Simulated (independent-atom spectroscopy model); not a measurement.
**Rb₂TiSi₃O₉: microprobe k-ratios**

Material: Rb₂TiSi₃O₉, density 3.461 g/cm³ (from a DFT-relaxed cell). Simulated microprobe data: single-scattering Monte Carlo (8000 tracks, Dirac elastic cross sections, Joy-Luo stopping), k-ratios against notional pure-element standards, absorption on the way out, no fluorescence or Coster-Kronig feeding. H to Be give no line. Absorption of lines under 1 keV comes from tables that are poor there, so their k-ratios are uncertain by tens of per cent; lines near an edge of the matrix are ill-defined too.

Input settings:

```yaml
task: "epma"
elements: ["Rb", "Ti", "Si", "O"]
counts: [2, 1, 3, 9]
density: 3.461   # g/cm^3
beam_energy: 10.0   # keV
take_off_angle: 40   # deg
```

Beam 10 keV at normal incidence, take-off angle 40°.

```tsv
line	mass share (%)	k-ratio	k / mass fraction	escaping fraction	mean depth (nm)
Rb Lα	38.2	0.318	0.83	0.89	250
Ti Kα	10.7	0.0978	0.91	0.97	180
Si Kα	18.8	0.186	0.99	0.89	250
O Kα	32.2	0.163	0.51	0.36	280
```

Run: 3.6 s of CPU time on 1 thread of Intel(R) Xeon(R) Processor @ 2.60GHz (shared host), peak memory 0.87 GiB. The time includes the standards where they had not yet been cached.
